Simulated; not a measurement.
Input:

O:
```xyz
4
Lattice="3.4864 0.0000 0.0000 0.0000 3.5054 0.0000 -1.5160 0.0000 4.2455" Properties=species:S:1:pos:R:3 pbc="T T T"
O      1.9703     0.0000     3.6417
O      0.0001     0.0000     0.6037
O      0.2271     1.7527     3.6417
O      1.7433     1.7527     0.6037
```
The run is spin-polarised; directions of the spins, atom by atom: ↑ ↑ ↓ ↓.

This is the PBEsol-relaxed structure. Cartesian axes are those of the cell as given.

Task: All from plane-wave PAW PBEsol, unless another level is named. Give the band gap.

Result: 1.17 eV (direct).

Task: Next, the valence-band maximum?

Result: at D (k = 0.000, 0.500, 0.500 in fractions of the reciprocal vectors).

Space group C2/m (α-O2). Symmetry was held in the PBEsol relaxation, as lowered by the spin order. The final state is antiferromagnetic, chosen from 5 collinear starts compared on coarse meshes (ties went to the first, and starts can fall back to one state), not a proven ground state. Textbook magnetic order: antiferromagnetic. The substance is a gas or liquid at ambient conditions; this is its low-temperature solid. No Hubbard U is applied. A crystal of weakly bound molecules computed without a dispersion correction: the cell and the soft elastic constants depend strongly on that. Here PBEsol pulls the molecules within a layer far closer together than in real α-O2, so the gap and band edges belong to this much too dense cell, not to the measured structure.

Potentials: the earlier of the program's two PAW sets. The files were generated under PBE; for other functionals the program regenerates the frozen cores, and for LDA and PBEsol the local potential too.
